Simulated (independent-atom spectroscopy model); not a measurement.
Calculated for a thin film: kinematic factor at the mean atomic weight, Rutherford cross section in the laboratory frame with L'Ecuyer screening, area = atoms × cross section. Energy loss, isotope splitting and nuclear resonances are left out, resolution is ideal, and atoms about as light as the ion give no peak. Conditions: 1 MeV ⁴He ions, scattering angle 150°.

Question: Which composition gives this spectrum?

```
energy (keV)  relative intensity
         274                 1.7
         750               100.0
```

In this model the signal per atom, relative to the largest, is 0.0517 for the peak at 274, 1.00 for the peak at 750.

A. Cr₂₃C₆
B. CrC
C. Cr₂C
D. Cr₃C

Answer: D. Assignments: 274 C, 750 Cr. Intensity over signal per atom gives C 1.7/0.0517 ≈ 33, Cr 100.0/1.00 ≈ 100, in the ratio 1 : 3.
